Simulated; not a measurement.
**Sc$_{2}$F$_{2}$N as a free-standing sheet: computed properties**

Sc2F2N:
```xyz
5
Lattice="3.1326 0.0000 0.0000 -1.5663 2.7129 0.0000 0.0000 0.0000 37.0000" Properties=species:S:1:pos:R:3 pbc="T T F"
F      0.0000     0.0000    15.9362
Sc     1.5663     0.9043    17.2232
N      0.0000     0.0000    18.5000
Sc     0.0000     1.8086    19.7768
F      0.0000     0.0000    21.0638
```
Free-standing layer in the xy plane with vacuum along z and no interaction between images.

Method: PBE (plane waves, PAW). Lattice and atoms are relaxed at this level; other levels are named.

### Structure

```
Quantity                                    Result
-------------------------------------  -----------
In-plane lattice                       a = 3.133 Å
Distance between the outermost nuclei       5.13 Å
```

### Electronic structure

```
Property                Result
--------------------  --------
Electronic character  metallic
Work function          5.03 eV
```

Space group P-3m1 (M2XT2 MXene (hcp sites)-type). The layer was typed in or built on a layer type; whether it exists free-standing was not checked. The cell was relaxed with PBE under the symmetry of its start; whether a distortion lowers the energy is not shown. The run is spin-polarised and ends weakly ferromagnetic, with 0.19 μB per cell (about 0.09 μB on each Sc); whether another magnetic state lies lower is not shown.

Potentials: the later of the program's two PAW sets.
